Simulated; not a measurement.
Formation energies at 0 K from plane-wave PAW LDA, against the elements in the same set-up, with no fitted corrections:

```csv
phase,ΔH_f (eV/atom)
"TiSi2, Fddd (Si on 16f, Ti on 8a)",-0.662
"Ti5Si, R32 (Ti on 6c, Ti on 9d, Si on 3b)",-0.321
"Ti5Si3, P6_3/mcm (Ti on 4d, Si on 6g, Ti on 6g)",-0.826
```

Problem. Is TiSi, Cmmm (Ti on 2b, Si on 2d) stable against these phases and the elements? Estimate its formation energy too.

Solution. Its ΔH_f is -0.620 eV/atom. The lowest mixture of the listed phases is 0.57 Ti5Si3 + 0.43 TiSi2 (fractions of atoms) at -0.756 eV/atom, so it lies 136 meV/atom above it and is unstable. This says nothing against the known compound TiSi, which has another structure (Pnma, FeB type) that is not among the phases compared here. The full set behind this holds at least three quarters of the ordered compounds of these elements in the selection from the Crystallography Open Database that was checked; others could only raise its height above the hull, not make it stable.

Standing as an ambient phase not checked: TiSi, Cmmm (Ti on 2b, Si on 2d); Ti5Si, R32 (Ti on 6c, Ti on 9d, Si on 3b); Ti5Si3, P6_3/mcm (Ti on 4d, Si on 6g, Ti on 6g). All cells were relaxed under the symmetry of their starts (and spin orders); stability against distortions was not tested throughout. Rows with no word on spin ran without spin polarisation.

Potentials: the later of the program's two PAW sets.

Formation energies count from the lowest solids of the elements computed at the same level: omega Ti (P6/mmm), not the hcp phase of ambient conditions, and diamond-type Si.
